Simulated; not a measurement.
Li (hcp (Mg type), space group No. 194) at seven volumes, plane-wave PAW PBEsol, shape and atoms relaxed at each. One row is withheld.

```tsv
V (Å³/atom)	P (GPa)
18.379	1.51
18.985	0.94
19.591	0.44
20.196	0.01
20.802	-0.38
21.408	-0.72
22.014	?
```

Fit the shown pressures and predict the withheld one.

P = (3/2)B₀(x^(7/2) − x^(5/2))[1 + (3/4)(B′ − 4)(x − 1)] with x = (V₀/V)^(2/3). Least squares on the six rows gives V₀ = 20.204 Å³/atom, B₀ = 13.7 GPa, B′ = 3.28. At V = 22.014, x = 0.9444 and P = -1.02 GPa. The run itself gave -1.01 GPa.

Space group P6_3/mmc (hcp (Mg type)). The workflow started from a Materials Project entry (that database holds measured and hypothetical structures alike); the Crystallography Open Database files this formula in space group No. 194, but the cells were not matched. It is not the phase usual at ambient conditions (space group No. 229). The PBEsol relaxation kept the symmetry of its start; of distortions, only those at the zone centre were tested.

Potentials: the earlier of the program's two PAW sets. The files were generated under PBE; for other functionals the program regenerates the frozen cores, and for LDA and PBEsol the local potential too.
